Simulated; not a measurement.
Relaxed-ion elastic tensor of Al in space group Fd-3m (No. 227; Al on 8a, Al on 16d) in GPa (Voigt order), plane-wave PAW PBEsol; density 2.62 g/cm³, 17.09 Å³ per atom.

```json
[
 {"": "1", "1": "93.3", "2": "58.6", "3": "58.6", "4": "0.0", "5": "0.0", "6": "0.0"},
 {"": "2", "1": "58.6", "2": "93.3", "3": "58.6", "4": "0.0", "5": "0.0", "6": "0.0"},
 {"": "3", "1": "58.6", "2": "58.6", "3": "93.3", "4": "0.0", "5": "0.0", "6": "0.0"},
 {"": "4", "1": "0.0", "2": "0.0", "3": "0.0", "4": "32.3", "5": "0.0", "6": "0.0"},
 {"": "5", "1": "0.0", "2": "0.0", "3": "0.0", "4": "0.0", "5": "32.3", "6": "0.0"},
 {"": "6", "1": "0.0", "2": "0.0", "3": "0.0", "4": "0.0", "5": "0.0", "6": "32.3"}
]
```

Task: Is the crystal mechanically stable?

Result: Yes: the smallest eigenvalue of C is 32.3 GPa.

Task: Work out the Voigt, Reuss and Hill averages.

Result: K_V = 70.2, K_R = 70.2, K_H = 70.2; G_V = 26.3, G_R = 24.0, G_H = 25.2 GPa.

Task: Give Young's modulus, Poisson's ratio, Pugh's ratio and the universal anisotropy index.

Result: E = 9KG/(3K + G) = 67.4 GPa; ν = 0.34; K/G = 2.79 (ductile by the Pugh limit of 1.75); A_U = 5G_V/G_R + K_V/K_R − 6 = 0.48.

Task: Estimate the sound speeds and the Debye temperature.

Result: v_l = √((K + 4G/3)/ρ) = 6290 m/s, v_t = √(G/ρ) = 3100 m/s, mean 3480 m/s; Θ = (h/k)(3n/4πV)^(1/3) v_m = 402 K.

Task: Give the Zener ratio and Young's modulus along [100], [110] and [111].

Result: A = 2C44/(C11 − C12) = 1.86; 1/E = S11 − 2(S11 − S12 − S44/2)Γ with Γ = 0, 1/4, 1/3 gives 48.0, 70.7, 84.0 GPa.

Task: Solve the Christoffel equation for the three sound speeds along [100], [110], [111].

Result: Eigenvalues of C_ijkl n_j n_l equal ρv². In km/s, slowest first: [100] 3.51, 3.51, 5.97; [110] 2.57, 3.51, 6.43; [111] 2.92, 2.92, 6.57.

The start of the workflow was typed in or built on a structure type; neither database checked (COD, Materials Project) lists it. It is not the phase usual at ambient conditions (space group No. 225). The PBEsol relaxation kept the symmetry of its start. At this level the phase is dynamically unstable (imaginary phonons). As this level gives no gap, shear constants depend on the k-mesh and smearing (Fermi–Dirac, 0.1 eV here).

Potentials: the earlier of the program's two PAW sets. The files were generated under PBE; for other functionals the program regenerates the frozen cores, and for LDA and PBEsol the local potential too.
